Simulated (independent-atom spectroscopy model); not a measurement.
CuAgO₂: photoelectron survey

Material: CuAgO₂, density 7.087 g/cm³ (from a cell in the Crystallography Open Database). Simulated without chemical shifts from Dirac-Slater cross sections, dipole angular factors and TPP-2M paths; analyser transmission is flat. The TPP-2M gap parameter is set to 0, which shortens the paths if the solid is an insulator. Listed are full shells bound by more than 14 eV, with kinetic energy above 150 eV and area above 1 % of the strongest (a doublet is listed only if both partners pass the cuts on binding and kinetic energy, and then whole if its stronger partner passes 1 %); Auger lines and the 2s levels of N, O and F are left out, and shallow levels are bands in real solids.

Input settings:

```yaml
task: "xps"
elements: ["Cu", "Ag", "O"]
counts: [1, 1, 2]
density: 7.087   # g/cm^3
photon_energy: 1486.7   # eV
source_analyser_angle: 54.7   # deg
valence_electrons: 34
tpp_gap_parameter: 0.0   # eV
```

Conditions: photon energy 1486.7 eV, 54.7° between source and analyser.

```tsv
binding energy (eV)	assignment	relative intensity
58.3	Ag 4p3/2	15.6
63.7	Ag 4p1/2	8.0
75.1	Cu 3p3/2	18.6
77.3	Cu 3p1/2	9.6
97.0	Ag 4s	7.2
122.5	Cu 3s	10.6
368.3	Ag 3d5/2	100.0
374.0	Ag 3d3/2	68.8
532.0	O 1s	49.3
573.0	Ag 3p3/2	66.9
603.8	Ag 3p1/2	32.5
719.0	Ag 3s	21.7
932.7	Cu 2p3/2	95.0
952.3	Cu 2p1/2	47.9
1096.7	Cu 2s	25.3
```

Q: How do the shares of the listed intensity compare with the atomic fractions?

A: Ag: 55.6 % of the intensity, 25.0 % of the atoms; Cu: 35.9 % of the intensity, 25.0 % of the atoms; O: 8.5 % of the intensity, 50.0 % of the atoms. Subshell cross sections and mean free paths differ from peak to peak.
